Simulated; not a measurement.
Here is the system:

Starting cell, hypothetical SnO2 (space group P4_2/nmc):

```xyz
12
Lattice="7.1854 0.0000 0.0000 3.5927 3.5927 0.0000 0.0000 0.0000 5.5323" Properties=species:S:1:pos:R:3 pbc="T T T"
Sn     0.0000     0.0000     0.0000
Sn     3.5927     0.0000     0.0000
Sn     8.9818     1.7964     2.7662
Sn     5.3891     1.7964     2.7662
O      7.1854     1.7964     0.9782
O      3.5927     1.7964     0.9782
O      7.1854     1.7964     3.7444
O      3.5927     1.7964     3.7444
O      1.7964     0.0000     1.7879
O      5.3891     0.0000     1.7879
O      1.7964     0.0000     4.5541
O      5.3891     0.0000     4.5541
```

A phonon eigenvector at M = (0.5, 0.5, 0.0) is frozen into this cell: atom i moves by Q times the vector below, so Q is the largest atomic displacement, in Å. The cell is held. It is one choice among 2 degenerate patterns. (q is in reciprocal vectors of the primitive cell; the cell shown is doubled to hold the pattern.)

```json
[
 {"atom": "Sn1", "x": "0.000", "y": "0.000", "z": "-0.003"},
 {"atom": "Sn2", "x": "0.000", "y": "0.000", "z": "0.003"},
 {"atom": "Sn3", "x": "0.000", "y": "0.000", "z": "-0.643"},
 {"atom": "Sn4", "x": "0.000", "y": "0.000", "z": "0.643"},
 {"atom": "O5", "x": "1.000", "y": "-0.002", "z": "0.000"},
 {"atom": "O6", "x": "-1.000", "y": "0.002", "z": "0.000"},
 {"atom": "O7", "x": "0.509", "y": "-0.005", "z": "0.000"},
 {"atom": "O8", "x": "-0.509", "y": "0.005", "z": "0.000"},
 {"atom": "O9", "x": "0.005", "y": "-0.509", "z": "0.000"},
 {"atom": "O10", "x": "-0.005", "y": "0.509", "z": "0.000"},
 {"atom": "O11", "x": "0.002", "y": "-1.000", "z": "0.000"},
 {"atom": "O12", "x": "-0.002", "y": "1.000", "z": "0.000"}
]
```

Level of theory: PBE (plane waves to 420 eV, PAW, scalar-relativistic). k mesh 9×9×6 (Γ-centred), Fermi-Dirac smearing 0.05 eV. Energies are smeared free energies. SnO2 was placed on the given prototype; in this space group it isn't among the measured cells at hand, so it is a hypothetical phase, unless it forms under other conditions; the measured ambient cells at hand have space group No. 136. SnO2 was relaxed with its symmetry unable to fall. ΔE is measured from the undisplaced structure.

The scan covers Q from -0.660 to 0.660 Å in 13 points.

Is this a single well or a double well?

A double well: the undisplaced structure is a maximum between two minima.

By a smooth curve, how deep is the well, measured from the undisplaced structure?

297 meV/cell, cell held fixed.

What is the energy change at Q = 0.660 Å?

5435 meV/cell.

By a smooth curve through the points, how far does the most displaced atom move to reach the deepest minimum?

0.29 Å from zero.

(A displaced cell: forces are minus the slopes of the energy, force constants its curvatures, and phonons follow from these.)
